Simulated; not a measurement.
The relaxed structure here is a generated cell of Ru: the first start was made by placing the elements on the sites of a structure type, and the end was not matched to a known phase here, so it may be hypothetical. Known forms of Ru include space group No. 194.

The end point of a relaxation of Ru. Space group Pm-3n (No. 223). Computed with PBE (plane waves to 420 eV, PAW, scalar-relativistic).

```cif
data_Ru8
_chemical_formula_sum 'Ru8'
_space_group_name_H-M_alt 'Pm-3n'
_space_group_IT_number 223
_space_group_name_Hall '-P 4n 2 3'
_cell_length_a 4.84416
_cell_length_b 4.84416
_cell_length_c 4.84416
_cell_angle_alpha 90.000
_cell_angle_beta 90.000
_cell_angle_gamma 90.000
loop_
_atom_site_label
_atom_site_type_symbol
_atom_site_symmetry_multiplicity
_atom_site_Wyckoff_symbol
_atom_site_fract_x
_atom_site_fract_y
_atom_site_fract_z
_atom_site_occupancy
Ru1 Ru 6 c 0.00000 0.50000 0.25000 1
Ru2 Ru 2 a 0.00000 0.00000 0.00000 1
```

| Quantity | Value |
|---|---|
| Volume per atom | 14.21 Å³ |
| Density | 11.81 g/cm³ |
| Band gap | no gap (metallic) |
| Density of states at the Fermi level | about 1.5 states/eV/atom (0.05 eV Fermi–Dirac broadening, 10×10×10 k-mesh) |
| Shortest distances | Ru–Ru 2.42 Å |
| k-mesh | 10×10×10 |

No spin polarisation in the result.

The run could not lose the symmetry of its start, so the end can be a saddle point.

All atoms sit on sites fixed by symmetry, so only the cell could relax.
